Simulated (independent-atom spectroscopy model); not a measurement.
**Photoelectron survey of Cs₂PtBr₆**

Material: Cs₂PtBr₆, density 4.937 g/cm³ (from a DFT-relaxed cell). Simulated survey. Each area is atoms × Dirac-Hartree-Slater cross section × dipole angular factor (unpolarised light) × TPP-2M mean free path, with flat transmission and tabulated elemental binding energies, so there are no chemical shifts. The TPP-2M gap parameter is set to 0, which shortens the paths if the solid is an insulator. Listed are full shells bound by more than 14 eV, with kinetic energy above 150 eV and area above 1 % of the strongest (a doublet is listed only if both partners pass the cuts on binding and kinetic energy, and then whole if its stronger partner passes 1 %); Auger lines and the 2s levels of N, O and F are left out, and shallow levels are bands in real solids.

Input settings:

```yaml
task: "xps"
elements: ["Cs", "Pt", "Br"]
counts: [2, 1, 6]
density: 4.937   # g/cm^3
photon_energy: 1486.7   # eV
source_analyser_angle: 45   # deg
valence_electrons: 54
tpp_gap_parameter: 0.0   # eV
```

Conditions: photon energy 1486.7 eV, 45° between source and analyser.

```
binding energy (eV)  assignment  relative intensity
               22.7       Cs 5s                 1.1
               27.0       Br 4s                 3.4
               51.7    Pt 5p3/2                 3.4
               65.3    Pt 5p1/2                 1.4
               69.0    Br 3d5/2                34.5
               70.0    Br 3d3/2                23.6
               71.2    Pt 4f7/2                29.8
               74.5    Pt 4f5/2                23.4
               77.5    Cs 4d5/2                20.5
               79.8    Cs 4d3/2                14.2
              101.7       Pt 5s                 1.4
              161.3    Cs 4p3/2                15.3
              172.4    Cs 4p1/2                 7.5
              182.0    Br 3p3/2                59.5
              189.0    Br 3p1/2                30.8
              232.3       Cs 4s                 5.9
              257.0       Br 3s                25.0
              314.6    Pt 4d5/2                33.1
              331.6    Pt 4d3/2                22.8
              519.4    Pt 4p3/2                14.3
              609.1    Pt 4p1/2                 4.9
              725.4       Pt 4s                 3.7
              726.6    Cs 3d5/2               100.0
              740.5    Cs 3d3/2                68.4
             1003.0    Cs 3p3/2                34.5
             1071.0    Cs 3p1/2                14.5
             1211.0       Cs 3s                 7.1
```

Question: How do the shares of the listed intensity compare with the atomic fractions?

Answer: Cs: 47.9 % of the intensity, 22.2 % of the atoms; Br: 29.3 % of the intensity, 66.7 % of the atoms; Pt: 22.9 % of the intensity, 11.1 % of the atoms. Subshell cross sections and mean free paths differ from peak to peak.
